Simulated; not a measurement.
## Two states of MnSe

```yaml
crystal:
  lattice:
    - [5.48003, 2.74002, 2.74002]
    - [2.74002, 5.48003, 2.74002]
    - [2.74002, 2.74002, 5.48003]
  atoms:
    - { symbol: Mn, position: [0.00000, 0.00000, 0.00000] }
    - { symbol: Mn, position: [0.50000, 0.50000, 0.50000] }
    - { symbol: Se, position: [0.25000, 0.25000, 0.25000] }
    - { symbol: Se, position: [0.75000, 0.75000, 0.75000] }
```

Single point with r2SCAN. Cutoff 500 eV, PAW datasets, 6×6×6 Γ-centred k mesh, gaussian filling (width 0.0101 eV).

State A: Mn1 up, Mn2 down (collinear spin). State B: Mn1 up, Mn2 up (collinear spin).

Problem. Compare the two self-consistent states.

Solution. State A is lower by 42.8 meV an atom at zero smearing.

```json
{"state": "A", "free energy (meV/atom)": "0.0", "largest moment in a small sphere (μB)": "4.41", "net moment (μB/cell)": "0.00", "gap on mesh (eV)": "1.59", "pressure (GPa)": "-2.1", "largest force (eV/Å)": "0.00"}
{"state": "B", "free energy (meV/atom)": "42.8", "largest moment in a small sphere (μB)": "4.54", "net moment (μB/cell)": "10.00", "gap on mesh (eV)": "0.06", "pressure (GPa)": "-0.3", "largest force (eV/Å)": "0.00"}
```

Origin: a known structure type with other elements, at an estimated volume, so it need not be a known compound.

Of two timed runs behind this (inputs of 4 atoms), the shorter took 37 s of wall time and the longer 40 s, on one thread (processor not recorded). The program was a development build.
